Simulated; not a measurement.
An unnamed-code run. Input:

Unnamed-code input:
```yaml
crystal:
  lattice:
    - [7.2591022946, 0.0, 0.0]
    - [0.0, 7.2591022946, 0.0]
    - [0.0, 0.0, 13.198881644]
  atoms:
    - { symbol: Zr, position: [0.8285008139, 0.1714991861, 0.75] }
    - { symbol: Zr, position: [0.3285008139, 0.3285008139, 0.0] }
    - { symbol: Zr, position: [0.1714991861, 0.8285008139, 0.25] }
    - { symbol: Zr, position: [0.6714991861, 0.6714991861, 0.5] }
    - { symbol: Zr, position: [0.9991506948, 0.3449740363, 0.5309308993] }
    - { symbol: Zr, position: [0.1550259637, 0.4991506948, 0.7809308993] }
    - { symbol: Zr, position: [0.0008493052, 0.6550259637, 0.0309308993] }
    - { symbol: Zr, position: [0.8449740363, 0.5008493052, 0.2809308993] }
    - { symbol: Zr, position: [0.4991506948, 0.1550259637, 0.2190691007] }
    - { symbol: Zr, position: [0.6550259637, 0.0008493052, 0.9690691007] }
    - { symbol: Zr, position: [0.5008493052, 0.8449740363, 0.7190691007] }
    - { symbol: Zr, position: [0.3449740363, 0.9991506948, 0.4690691007] }
    - { symbol: Zr, position: [0.5016575674, 0.3463107515, 0.6231005989] }
    - { symbol: Zr, position: [0.1536892485, 0.0016575674, 0.8731005989] }
    - { symbol: Zr, position: [0.4983424326, 0.6536892485, 0.1231005989] }
    - { symbol: Zr, position: [0.8463107515, 0.9983424326, 0.3731005989] }
    - { symbol: Zr, position: [0.0016575674, 0.1536892485, 0.1268994011] }
    - { symbol: Zr, position: [0.6536892485, 0.4983424326, 0.8768994011] }
    - { symbol: Zr, position: [0.9983424326, 0.8463107515, 0.6268994011] }
    - { symbol: Zr, position: [0.3463107515, 0.5016575674, 0.3768994011] }
    - { symbol: Ge, position: [0.6409523922, 0.2990509794, 0.4219031795] }
    - { symbol: Ge, position: [0.2009490206, 0.1409523922, 0.6719031795] }
    - { symbol: Ge, position: [0.3590476078, 0.7009490206, 0.9219031795] }
    - { symbol: Ge, position: [0.7990509794, 0.8590476078, 0.1719031795] }
    - { symbol: Ge, position: [0.1409523922, 0.2009490206, 0.3280968205] }
    - { symbol: Ge, position: [0.7009490206, 0.3590476078, 0.0780968205] }
    - { symbol: Ge, position: [0.8590476078, 0.7990509794, 0.8280968205] }
    - { symbol: Ge, position: [0.2990509794, 0.6409523922, 0.5780968205] }
    - { symbol: Ge, position: [0.6977130257, 0.0393917241, 0.5662394864] }
    - { symbol: Ge, position: [0.4606082759, 0.1977130257, 0.8162394864] }
    - { symbol: Ge, position: [0.3022869743, 0.9606082759, 0.0662394864] }
    - { symbol: Ge, position: [0.5393917241, 0.8022869743, 0.3162394864] }
    - { symbol: Ge, position: [0.1977130257, 0.4606082759, 0.1837605136] }
    - { symbol: Ge, position: [0.9606082759, 0.3022869743, 0.9337605136] }
    - { symbol: Ge, position: [0.8022869743, 0.5393917241, 0.6837605136] }
    - { symbol: Ge, position: [0.0393917241, 0.6977130257, 0.4337605136] }
kpoints:
  mp_grid: { grid: [6, 6, 3] }
hamiltonian:
  xc: r2scan
  pseudopotentials: { kind: paw }
scf:
  occupations: { method: gaussian, width: 0.05 }
relax:
  f_tol: 0.01
  max_steps: 60
  cell: { stress_tol: 0.015 }
output: { eigenvalues: true }
```

Output (shortened):

```
Relaxation: its limit of steps is 60 (relax.max_steps)
Pseudopotentials: kind: paw
Pseudopotential: Zr, paw, valence charge 12
Pseudopotential: Ge, paw, valence charge 14
Functional definition: r2SCAN
Crystal: 36 atoms, lattice volume = 695.509 Å³
Basis set: ecut = 500 eV, 17689 PW (Γ), exchange–correlation on 216×216×400 points (64 copies of the dense FFT grid, shifted against one another)
Bands: 279, of which v1, the nominal top of the filled ones, is band 232 counted from 1 (231 counted from 0)
Symmetry: 8 space group operations
Space group: P41212 (ITA 92), of the structure as read, at distance tolerance 8.9e-5 Å
k-points: 20 of 108 (time reversal used)
PAW frozen core: Zr, regenerated for the run's functional
PAW frozen core: Ge, regenerated for the run's functional
Initial wavefunctions: pseudopotential atomic-orbital guess
Eigensolver: davidson
Functional: x = r2scan, c = r2scan; τ floored in thin density (d = 2e-4 eV/Å³)
all-band conjugate gradients solve this SCF's bands
SCF 1 converged in 9 iterations: F = -152780.394633 eV  dr2 = 3.62e-8
relax step   1: F+E_penalty+E_count = -152780.39463307 eV  Δ(F+E_penalty+E_count) = +0.000e0 eV  max|allowed force component| = 1.005e-2 eV/Å  Δτ_max = 0.0000 Å  P = -0.023 GPa  Ω = 695.509 Å³  (9 SCF iters, dr2 threshold 1.00e-7 eV, accepted)
density extrapolation: transplant  |δρ|_rms = 3.225e-2 e/Å³  SAD shift = 2.807e-2 e/Å³
Crystal: 36 atoms, lattice volume = 695.009 Å³
Basis set: ecut = 500 eV, 17665 PW (Γ), exchange–correlation on 216×216×400 points (64 copies of the dense FFT grid, shifted against one another)
Initial density: handed on by an earlier stage of this run
Initial wavefunctions: those handed on with the density
SCF 2 converged in 8 iterations: F = -152780.393607 eV  dr2 = 2.99e-9
relax step   2: F+E_penalty+E_count = -152780.39360726 eV  Δ(F+E_penalty+E_count) = +1.026e-3 eV  max|allowed force component| = 2.163e-2 eV/Å  Δτ_max = 0.0059 Å  P = +0.068 GPa  Ω = 695.009 Å³  energy of the carried Pulay correction = +2.507e-4 eV  (8 SCF …
density extrapolation: transplant  |δρ|_rms = 3.226e-2 e/Å³  SAD shift = 1.895e-2 e/Å³
Crystal: 36 atoms, lattice volume = 695.374 Å³
Basis set: ecut = 500 eV, 17697 PW (Γ), exchange–correlation on 216×216×400 points (64 copies of the dense FFT grid, shifted against one another)
SCF 3 converged in 10 iterations: F = -152780.395124 eV  dr2 = 8.20e-12
relax step   3: F+E_penalty+E_count = -152780.39512358 eV  Δ(F+E_penalty+E_count) = -4.905e-4 eV  max|allowed force component| = 2.244e-3 eV/Å  Δτ_max = 0.0021 Å  P = +0.002 GPa  Ω = 695.374 Å³  energy of the carried Pulay correction = +6.804e-5 eV  (10 SCF iters, accepted)
Crystal: 36 atoms, lattice volume = 695.374 Å³
Initial wavefunctions: pseudopotential atomic-orbital guess (no wavefunctions were taken with the density)
SCF 4 converged in 4 iterations: F = -152780.395020 eV  dr2 = 1.25e-11
relax step   4: F+E_penalty+E_count = -152780.39502022 eV  Δ(F+E_penalty+E_count) = +1.034e-4 eV  max|allowed force component| = 2.245e-3 eV/Å  Δτ_max = 0.0000 Å  P = +0.002 GPa  Ω = 695.374 Å³  stress off target by 2.91e-3 GPa  SCF on the basis re-selected …
SCF converged after 4 iterations
Stability not checked: this state was not tested for a lower state beside it, because too few of the mixer's solves of this state at the end of the SCF gave a …
Free energy (F): -152780.395020 eV
Harris-Foulkes:  -152780.395020 eV  (|F-HF|=1.16e-10)
Internal energy: -152780.371089 eV  (E = F + TS)
E sigma→0 (E₀):  -152780.383055 eV
Entropy (-TS):   -0.023931 eV (-0.665 meV/atom)
Fermi energy:    14.135671 eV
--- Per-component energies (eV) ---
  E_band       = -3268.461284
  E_kinetic    = 8458.410214
  E_local      = -46815.974546  (includes V_loc(G=0)·N_el)
  E_nonlocal   = 8305.807084
  E_hartree    = 19323.298438
  E_xc         = -4246.483602
  E_vxc        = -5345.455176  (∫ρ·V_xc dr)
  E_paw        = -91964.488495  (= ΣΔE_a)
  E_vpaw       = -6828.714529  (= ΣTr[D̂ρ^β])
  E_aug_tail   = 0.000452  (compensation charges beyond the density's cutoff)
  E_vtau       = 310.868186  (kinetic-family band-sum trace: ∫τ·v_τ [+ j·A + Jᵃ·Aᵃ] dr)
  E_ewald      = -45820.273548
  E_core_change = -20.667085  (= ΣΔE_core)
  E_smearing   = -0.023931  (= −TS)
  E_closure    = 0.000000  (closes the sum)
  Σ components = -152780.395020   (vs F -152780.395020, Δ=0.00e0)
--- Forces (eV/Å), atoms counted from 1 ---
  atom   1  Zr     0.00108563    -0.00108563     0.00000000
  atom   2  Zr     0.00108563     0.00108563     0.00000000
  atom   3  Zr    -0.00108563     0.00108563     0.00000000
  atom   4  Zr    -0.00108563    -0.00108563     0.00000000
  atom   5  Zr    -0.00051088     0.00176496    -0.00144503
  atom   6  Zr    -0.00176496    -0.00051088    -0.00144503
  atom   7  Zr     0.00051088    -0.00176496    -0.00144503
  atom   8  Zr     0.00176496     0.00051088    -0.00144503
  atom   9  Zr    -0.00051088    -0.00176496     0.00144503
  atom  10  Zr    -0.00176496     0.00051088     0.00144503
  atom  11  Zr     0.00051088     0.00176496     0.00144503
  atom  12  Zr     0.00176496    -0.00051088     0.00144503
  atom  13  Zr    -0.00056388     0.00115069    -0.00100998
  atom  14  Zr    -0.00115069    -0.00056388    -0.00100998
  atom  15  Zr     0.00056388    -0.00115069    -0.00100998
  atom  16  Zr     0.00115069     0.00056388    -0.00100998
  atom  17  Zr    -0.00056388    -0.00115069     0.00100998
  atom  18  Zr    -0.00115069     0.00056388     0.00100998
  atom  19  Zr     0.00056388     0.00115069     0.00100998
  atom  20  Zr     0.00115069    -0.00056388     0.00100998
  atom  21  Ge     0.00070298     0.00080422     0.00151364
  atom  22  Ge    -0.00080422     0.00070298     0.00151364
  atom  23  Ge    -0.00070298    -0.00080422     0.00151364
  atom  24  Ge     0.00080422    -0.00070298     0.00151364
  atom  25  Ge     0.00070298    -0.00080422    -0.00151364
  atom  26  Ge    -0.00080422    -0.00070298    -0.00151364
  atom  27  Ge    -0.00070298     0.00080422    -0.00151364
  atom  28  Ge     0.00080422     0.00070298    -0.00151364
  atom  29  Ge    -0.00224480    -0.00138633    -0.00059050
  atom  30  Ge     0.00138633    -0.00224480    -0.00059050
  atom  31  Ge     0.00224480     0.00138633    -0.00059050
  atom  32  Ge    -0.00138633     0.00224480    -0.00059050
  atom  33  Ge    -0.00224480     0.00138633     0.00059050
  atom  34  Ge     0.00138633     0.00224480     0.00059050
  atom  35  Ge     0.00224480    -0.00138633     0.00059050
  atom  36  Ge    -0.00138633    -0.00224480     0.00059050
  max |Σ_I F_I| component: 2.04e-17 eV/Å
--- Stress (GPa, compression-positive) ---
        0.002912       0.000000       0.000000
        0.000000       0.002912       0.000000
        0.000000       0.000000       0.001160
  P = ⅓ Tr σ = 0.0023 GPa (0.023 kbar)
  The stress holds the Pulay correction. Without it, at fixed plane waves, as pw.x and ABINIT print it: P = -0.0780 GPa
  The stress includes an estimate of the error left by incomplete SCF convergence (largest component  0.0000 GPa …
--- Band table (eV; the first three rows and the last of 20) ---
  k-point 0: bands = ["-36.6783", "-36.6730", "-36.6730", "-36.6722", "-36.6679", "-36.6676", "-36.6676", "-36.6629", "-36.0823", "-36.0757", "-36.0742", "-36.0742", "-36.0703", "-36.0703", "-36.0654", "-36.0653", "-35.7541", "-35.7505", "-35.7505", …
  k-point 1: bands = ["-36.6775", "-36.6756", "-36.6716", "-36.6704", "-36.6699", "-36.6685", "-36.6653", "-36.6635", "-36.0812", "-36.0783", "-36.0750", "-36.0733", "-36.0695", "-36.0678", "-36.0665", "-36.0659", "-35.7536", "-35.7523", "-35.7488", …
  k-point 2: bands = ["-36.6780", "-36.6739", "-36.6728", "-36.6713", "-36.6690", "-36.6678", "-36.6665", "-36.6630", "-36.0821", "-36.0767", "-36.0740", "-36.0735", "-36.0704", "-36.0703", "-36.0654", "-36.0653", "-35.7539", "-35.7508", "-35.7503", …
  k-point 19: bands = ["-36.6751", "-36.6751", "-36.6738", "-36.6738", "-36.6667", "-36.6667", "-36.6654", "-36.6654", "-36.0784", "-36.0784", "-36.0761", "-36.0761", "-36.0684", "-36.0684", "-36.0661", "-36.0661", "-35.7505", "-35.7505", "-35.7505", …
  band table: 279 of 279 bands, residual norms ≤ 1.0e-3 eV
--- Relaxed structure (3 steps of the walk, 2 accepted, 1 SCFs on fresh bases) ---
  F+E_penalty+E_count = -152780.39502022 eV   max|allowed force component| = 2.245e-3 eV/Å   (the final SCF, on the basis selected at the relaxed cell)
to start a new deck from the relaxed geometry:
  cell:  # Å, volume = 695.3736 Å³
    - [7.256416502982482, 0.0, 0.0]
    - [0.0, 7.256416502982482, 0.0]
    - [0.0, 0.0, 13.206076611223178]
  atoms:
    - { symbol: Zr, position: [0.8285989721824317, 0.1714010278175681, 0.75] }
    - { symbol: Zr, position: [0.3285989721824319, 0.3285989721824319, 0.0] }
    - { symbol: Zr, position: [0.1714010278175681, 0.8285989721824317, 0.24999999999999997] }
    - { symbol: Zr, position: [0.671401027817568, 0.671401027817568, 0.49999999999999994] }
    - { symbol: Zr, position: [0.9992486285936637, 0.34476764809468446, 0.5308657428099565] }
    - { symbol: Zr, position: [0.1552323519053155, 0.49924862859366376, 0.7808657428099566] }
    - { symbol: Zr, position: [0.0007513714063361692, 0.6552323519053154, 0.030865742809956593] }
    - { symbol: Zr, position: [0.8447676480946844, 0.5007513714063362, 0.2808657428099566] }
    - { symbol: Zr, position: [0.49924862859366376, 0.1552323519053155, 0.21913425719004337] }
    - { symbol: Zr, position: [0.6552323519053154, 0.0007513714063361692, 0.9691342571900433] }
    - { symbol: Zr, position: [0.5007513714063362, 0.8447676480946844, 0.7191342571900434] }
    - { symbol: Zr, position: [0.34476764809468446, 0.9992486285936637, 0.46913425719004337] }
    - { symbol: Zr, position: [0.5018129016493097, 0.3462696876694357, 0.6231436850954883] }
    - { symbol: Zr, position: [0.15373031233056422, 0.0018129016493097904, 0.8731436850954882] }
    - { symbol: Zr, position: [0.49818709835069014, 0.6537303123305643, 0.12314368509548829] }
    - { symbol: Zr, position: [0.8462696876694356, 0.9981870983506901, 0.3731436850954883] }
    - { symbol: Zr, position: [0.0018129016493097904, 0.15373031233056422, 0.12685631490451169] }
    - { symbol: Zr, position: [0.6537303123305643, 0.49818709835069014, 0.8768563149045115] }
    - { symbol: Zr, position: [0.9981870983506901, 0.8462696876694356, 0.6268563149045117] }
    - { symbol: Zr, position: [0.3462696876694357, 0.5018129016493097, 0.3768563149045116] }
    - { symbol: Ge, position: [0.6409400755422457, 0.2990452782972484, 0.4219285354079862] }
    - { symbol: Ge, position: [0.20095472170275147, 0.1409400755422459, 0.6719285354079864] }
    - { symbol: Ge, position: [0.359059924457754, 0.7009547217027513, 0.9219285354079864] }
    - { symbol: Ge, position: [0.7990452782972485, 0.859059924457754, 0.17192853540798633] }
    - { symbol: Ge, position: [0.1409400755422459, 0.20095472170275147, 0.32807146459201364] }
    - { symbol: Ge, position: [0.7009547217027513, 0.359059924457754, 0.07807146459201367] }
    - { symbol: Ge, position: [0.859059924457754, 0.7990452782972485, 0.8280714645920136] }
    - { symbol: Ge, position: [0.2990452782972484, 0.6409400755422457, 0.5780714645920136] }
    - { symbol: Ge, position: [0.6974956861159203, 0.03921441075243364, 0.5662151019205254] }
    - { symbol: Ge, position: [0.4607855892475663, 0.19749568611592025, 0.8162151019205254] }
    - { symbol: Ge, position: [0.3025043138840798, 0.9607855892475662, 0.06621510192052545] }
    - { symbol: Ge, position: [0.5392144107524336, 0.8025043138840797, 0.31621510192052543] }
    - { symbol: Ge, position: [0.19749568611592025, 0.4607855892475663, 0.18378489807947454] }
    - { symbol: Ge, position: [0.9607855892475662, 0.3025043138840798, 0.9337848980794744] }
    - { symbol: Ge, position: [0.8025043138840797, 0.5392144107524336, 0.6837848980794745] }
    - { symbol: Ge, position: [0.03921441075243364, 0.6974956861159203, 0.43378489807947446] }
```

Cost: around 90 core-minutes (rough) on shared cores.

Space group P4_12_12. The first step of the workflow began from a Materials Project structure, measured or hypothetical; the Crystallography Open Database copy checked does not list it. Its standing as an ambient phase is unchecked. Symmetry was held in the r²SCAN relaxation; whether a distortion lowers the energy is not shown. The run is not spin-polarised. Spin–orbit coupling is left out wherever it is not named.

Potentials: the later of the program's two PAW sets.

The unnamed code is a plane-wave DFT program.
